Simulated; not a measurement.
Sc2F2N:
```yaml
crystal:
  lattice:
    - [3.17035, 0.00000, 0.00000]
    - [-1.58518, 2.74561, 0.00000]
    - [0.00000, 0.00000, 36.00000]
  atoms:
    - { symbol: F, position: [0.33333, 0.66667, 0.43332] }
    - { symbol: Sc, position: [0.66667, 0.33333, 0.46609] }
    - { symbol: N, position: [0.00000, 0.00000, 0.50000] }
    - { symbol: Sc, position: [0.33333, 0.66667, 0.53391] }
    - { symbol: F, position: [0.66667, 0.33333, 0.56668] }
```
The layer is periodic in x and y and isolated along z.

Relaxed with r²SCAN+D4.

Q: All from plane-wave PAW r²SCAN+D4, unless another level is named. Give the electronic character.

A: metallic.

Q: What about the work function?

A: 3.52 eV.

Space group P-3m1 (M2XT2 MXene (fcc sites)-type). The layer was typed in or built on a layer type; whether it exists free-standing was not checked. The cell was relaxed with r²SCAN+D4 under the symmetry of its start; its stability against distortions is not shown here. The workflow began spin-polarised and lost its moments.

Potentials: the later of the program's two PAW sets.
